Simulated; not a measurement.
ZnGeN$_{2}$ in space group Pna2_1 (No. 33; N on 4a, Zn on 4a, Ge on 4a, N on 4a), the unnamed program at the PBEsol level (PAW). The conduction-band minimum lies at Γ, with 1 equivalent valley. Second derivatives d²E/dk² of the lowest band at one valley (eV·Å²), along Cartesian directions:

```tsv
direction	d²E/dk²
[100]	41.92
[010]	40.05
[001]	45.38
[110]	40.99
[101]	43.66
[011]	42.72
```

### Question
Find the principal effective masses, the density-of-states mass and the conductivity mass.

### Answer
Off-diagonal terms follow from H_xy = H[110] − (H_xx + H_yy)/2, and m*/mₑ = 7.620 eV·Å² over each eigenvalue: 0.17, 0.18, 0.19. One valley's DOS mass (m₁m₂m₃)^(1/3) = 0.18, conductivity mass 3/(Σ 1/mᵢ) = 0.18 mₑ.

### Question
What effective density of states Nc follows at 300 K for parabolic valleys?

### Answer
Nc = 2.509e19 × 1 × (0.18)^(3/2) ≈ 1.9e18 cm⁻³.

The cell was relaxed with PBEsol under the symmetry of its start. Scalar-relativistic: spin–orbit coupling is off unless named, which matters more the heavier the elements.

Potentials: the later of the program's two PAW sets.

Edges and masses are those of Kohn–Sham bands, whose gap is no quasiparticle gap.
